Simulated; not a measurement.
ScF3:
```xyz
4
Lattice="3.9727 0.0000 0.0000 0.0000 3.9727 0.0000 0.0000 0.0000 3.9727" Properties=species:S:1:pos:R:3 pbc="T T T"
Sc     0.0000     0.0000     0.0000
F      0.0000     0.0000     1.9863
F      1.9863     0.0000     0.0000
F      0.0000     1.9863     0.0000
```

x, y and z are the axes in which the lattice vectors are written.

Q: Give the high-frequency dielectric tensor and the Born effective charge tensors of the independent atoms from DFPT, LDA in a plane-wave PAW code.

A: 
ε∞:
```
2.28  0.00  0.00
0.00  2.28  0.00
0.00  0.00  2.28
```
Z* of atom 1 (Sc), rows: field, columns: displacement, in e:
```
3.98  0.00  0.00
0.00  3.98  0.00
0.00  0.00  3.98
```
Z* of atom 2 (F), rows: field, columns: displacement, in e:
```
-0.64   0.00   0.00
 0.00  -0.64   0.00
 0.00   0.00  -2.70
```

Space group Pm-3m (ReO3 type). The workflow started from a Materials Project entry (that database holds measured and hypothetical structures alike); the Crystallography Open Database files this formula in space group No. 221, but the cells were not matched. Whether it is the stable phase at ambient conditions was not checked. Symmetry was held in the LDA relaxation; phonons on a q-mesh show weakly imaginary modes. The run is not spin-polarised.

Potentials: the earlier of the program's two PAW sets. The files were generated under PBE; for other functionals the program regenerates the frozen cores, and for LDA and PBEsol the local potential too.
